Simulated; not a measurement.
## TiO: what the smearing entropy tells about the Fermi level

Level of theory: DFT PBE, scalar-relativistic, plane waves, PAW.

```xyz
10
Lattice="4.6700 -2.0710 0.0000 4.6700 2.0710 0.0000 -1.7636 0.0000 5.5831" Properties=species:S:1:pos:R:3 pbc="T T T"
Ti   -0.8818    0.0000    2.7915
Ti    2.8490    0.0000    0.9156
Ti    4.7274    0.0000    4.6675
Ti    2.0000    0.0000    3.7217
Ti    5.5764    0.0000    1.8614
O     1.1191    0.0000    1.8089
O     6.4573    0.0000    3.7742
O     0.0967    0.0000    4.5725
O     7.4797    0.0000    1.0105
O     4.6700    0.0000    0.0000
```

```json
{"plane-wave cutoff": "420 eV", "Γ-centred k-mesh": "10×10×6", "spin treatment": "unpolarised"}
```

The same metal under several smearings of width σ, on one mesh. F is the free energy, TS the smearing's entropy term for the cell of 10 atoms, and E = F + TS. Gaussian occupations are ½ erfc[(ε − μ)/σ], and N counts both spins.

| rule | σ (eV) | F − F(narrowest) (meV/atom) | TS (meV/cell) |
| --- | --- | --- | --- |
| Fermi–Dirac | 0.05 | -1.699 | 40.944 |
| Fermi–Dirac | 0.1 | -7.888 | 165.155 |
| Gaussian | 0.05 | 0.000 | 5.579 |
| Gaussian | 0.1 | -0.891 | 24.445 |
| Gaussian | 0.2 | -4.640 | 100.710 |

**Question.** For a density of states N (both spins) that is flat over the smeared range, TS = Nσ²/2 (Gaussian) and (π²/3)Nσ² (Fermi–Dirac). What N does each run give?

**Answer.**
| rule | σ (eV) | N (states/eV a cell) |
| --- | --- | --- |
| Fermi–Dirac | 0.05 | 4.98 |
| Fermi–Dirac | 0.1 | 5.02 |
| Gaussian | 0.05 | 4.46 |
| Gaussian | 0.1 | 4.89 |
| Gaussian | 0.2 | 5.04 |

Equal entropy needs σ_Gauss = π√(2/3) σ_FD = 2.57 σ_FD, so a Fermi–Dirac width acts like a Gaussian one 2.57 times as large. At moderate widths N lies between 4.46 and 5.04. The drift shows structure in the density of states within the smeared window (a rise with width points to a dip at the Fermi level, a fall to a peak or a steep flank), or a mesh too coarse for the narrower widths. At the narrowest widths only the few mesh levels within σ of μ count, so N can scatter there.

**Question.** To second order F = E0 − TS/2 and E = E0 + TS/2. How well does E0 = (E + F)/2 undo the smearing?

**Answer.**
```
       rule  σ (eV) F − E0(narrowest) (meV/atom) (E + F)/2 − E0(narrowest) (meV/atom)
Fermi–Dirac    0.05                         -1.98                                  0.07
Fermi–Dirac     0.1                         -8.17                                  0.09
   Gaussian    0.05                         -0.28                                  0.00
   Gaussian     0.1                         -1.17                                  0.05
   Gaussian     0.2                         -4.92                                  0.12
```

At Fermi–Dirac 0.1 eV the free energy is off by -8.17 meV/atom and the mean by 0.09. What remains is of order σ⁴ plus the mesh error of the narrowest run, which is no exact reference. Forces and stress are derivatives of F, not of E0, so they keep the σ² error.


8 further runs of this set aren't shown, and 1 didn't finish or converge.

Run times: 5 timed runs behind this (PBE single point; inputs of 10 atoms) needed 59 to 73 s of wall time each (median 63 s), on 2 threads of Intel Xeon at 2.5 GHz (Skylake/Cascade Lake). Launch command: `dft run input.yaml --threads 2 --pin off --max-ram 5120MiB --backend cpu --events-out ev --progress --plain --runs-dir out`. The hosts were shared with other jobs. The program was a development build.
